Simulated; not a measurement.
Mg₃ZnO₄:
```xyz
8
Lattice="2.9858 -4.2264 0.0000 2.9858 4.2264 0.0000 0.0000 0.0000 2.9927" Properties=species:S:1:pos:R:3 pbc="T T T"
Mg     2.9858     0.0000     0.0000
Mg     1.4929     2.1132     1.4964
Mg     1.4929    -2.1132     1.4964
Zn     0.0000     0.0000     0.0000
O      2.9858     2.0908     0.0000
O      2.9858    -2.0908     0.0000
O      4.4521     0.0000     1.4964
O      1.5195     0.0000     1.4964
```

Cartesian axes are those of the cell as given.

### Question
Give the high-frequency dielectric tensor and the Born effective charge tensors of the independent atoms from DFPT, PBEsol in a plane-wave PAW code.

### Answer

ε∞:
```
3.66  0.00  0.00
0.00  3.67  0.00
0.00  0.00  3.68
```
Z* of atom 1 (Mg), rows: field, columns: displacement, in e:
```
2.24  0.00  0.00
0.00  2.11  0.00
0.00  0.00  2.00
```
Z* of atom 2 (Mg), rows: field, columns: displacement, in e:
```
1.99  0.17  0.00
0.18  2.01  0.00
0.00  0.00  2.00
```
Z* of atom 4 (Zn), rows: field, columns: displacement, in e:
```
2.06  0.00  0.00
0.00  2.19  0.00
0.00  0.00  2.35
```
Z* of atom 5 (O), rows: field, columns: displacement, in e:
```
-1.95   0.00   0.00
 0.00  -2.22   0.00
 0.00   0.00  -1.95
```
Z* of atom 7 (O), rows: field, columns: displacement, in e:
```
-2.20   0.00   0.00
 0.00  -1.93   0.00
 0.00   0.00  -2.22
```

Space group Cmmm. The workflow started from a Materials Project entry (that database holds measured and hypothetical structures alike); the Crystallography Open Database copy checked does not list it. With Mg and Zn taken as one species the cell has the higher symmetry Fm-3m, so it may be an ordered model of a mixed-site phase. Whether it is the stable phase at ambient conditions was not checked. The cell was relaxed with PBEsol under the symmetry of its start; of distortions, only those at the zone centre were tested.

Potentials: the later of the program's two PAW sets.
